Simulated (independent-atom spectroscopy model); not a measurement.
# X-ray reflectivity of TiSi₂ / Au / SnO₂ / Al₂O₃ / SiC

Simulated: specular X-ray reflectivity by Parratt recursion with Névot-Croce roughness and Henke factors; no beam divergence or background; θ is the grazing angle of incidence, not 2θ. Photon energy 17479.3 eV; layers from the top.

```
layer  density (g/cm³)  thickness (nm)  roughness of its top (nm)
TiSi₂             3.46            21.1                       0.69
   Au            16.62            3.79                       0.12
 SnO₂             6.13            3.23                       0.56
Al₂O₃             3.84            1.76                       0.59
  SiC             3.21       substrate                       0.59
```

```csv
θ (°),log₁₀ R
0.07,-0.01
0.09,-0.01
0.11,-0.02
0.13,-0.07
0.15,-0.33
0.17,-0.20
0.19,-0.37
0.21,-0.59
0.23,-0.56
0.25,-0.68
0.27,-0.97
0.29,-1.11
0.31,-1.09
0.33,-1.22
0.35,-1.50
0.37,-1.64
0.39,-1.62
0.41,-1.72
0.43,-2.00
0.45,-2.25
0.47,-2.28
0.49,-2.36
0.51,-2.66
0.53,-3.14
0.55,-3.36
0.57,-3.33
0.59,-3.36
0.61,-3.45
0.63,-3.59
0.65,-3.58
0.67,-3.33
0.69,-3.17
0.71,-3.18
0.73,-3.27
0.75,-3.26
0.77,-3.20
0.79,-3.21
0.81,-3.32
0.83,-3.42
0.85,-3.44
0.87,-3.47
0.89,-3.56
0.91,-3.69
0.93,-3.78
0.95,-3.80
0.97,-3.85
0.99,-3.94
1.01,-4.04
1.03,-4.10
1.05,-4.13
1.07,-4.17
1.09,-4.25
1.11,-4.31
1.13,-4.34
1.15,-4.33
1.17,-4.33
1.19,-4.35
1.21,-4.37
1.23,-4.36
1.25,-4.36
```

The reflectivity stays below one half from 0.19° on. Away from its ends the grid shows 6 minima deeper than 0.02 in log₁₀ R, and log₁₀ R is -4.4 at 1.25°. Above the critical angle this step would barely resolve the fastest fringes.
